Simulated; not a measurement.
# CaSi₂Sb₂ and its competing phases

These are results of DFT PBE, scalar-relativistic, plane waves, PAW, not measurements. Settings: cutoff 420 eV, Γ-centred meshes spaced at most about 0.3 Å⁻¹, and about 0.25 Å⁻¹ or finer for metals (2π included), Gaussian smearing. No spin polarisation.

Formation energies are uncorrected and refer to the elements' standard structures at the same level.

Temperature and zero-point effects are left out. These runs have no spin–orbit coupling, which can matter for Sb.

The competitors are the elements and 9 reference phases of this chemical system (from databases or known types, among them Ca11Sb10, Ca2Sb, Ca2Si, Ca3Si4, Ca5Sb3, Ca5Si3, CaSb2, CaSi), relaxed at the same level; other known phases may be missing.

The candidate was reached from: TmSi2Pd2 type (I4/mmm) distorted into a subgroup, changed on relaxing.

```
CELL_PARAMETERS angstrom
-2.69383 2.69383 4.23691
2.69383 -2.69383 4.23691
2.69383 2.69383 -4.23691
ATOMIC_POSITIONS crystal
Ca 0.00000 0.00000 0.00000
Si 0.35483 0.35483 0.00000
Si 0.64517 0.64517 0.00000
Sb 0.25000 0.75000 0.50000
Sb 0.75000 0.25000 0.50000
```

The lowest competing mixture at this composition:

```json
{"phase": "Si", "space group": "-", "source": "element", "share of atoms": "0.4000", "ΔE_f (eV/atom)": "-0.0007"}
{"phase": "CaSb2", "space group": "P2_1/m (No. 11)", "source": "Materials Project", "share of atoms": "0.6000", "ΔE_f (eV/atom)": "-0.619"}
```

The lowest database cell of Si (-0.0007) lies slightly below the reference, hence the non-zero entry.

Question: What are the hull's energy here, the candidate's formation energy and its margin?

Answer: The hull lies at -0.372 eV/atom, the weighted sum of the last column. The candidate has -0.074 eV/atom, which is 0.30 eV/atom above it. The candidate matches no cell in the subsets of the Crystallography Open Database and the Materials Project at hand. A phase this far over the hull is unlikely to be made. It holds Si–Si pairs (shortest 2.46 Å).
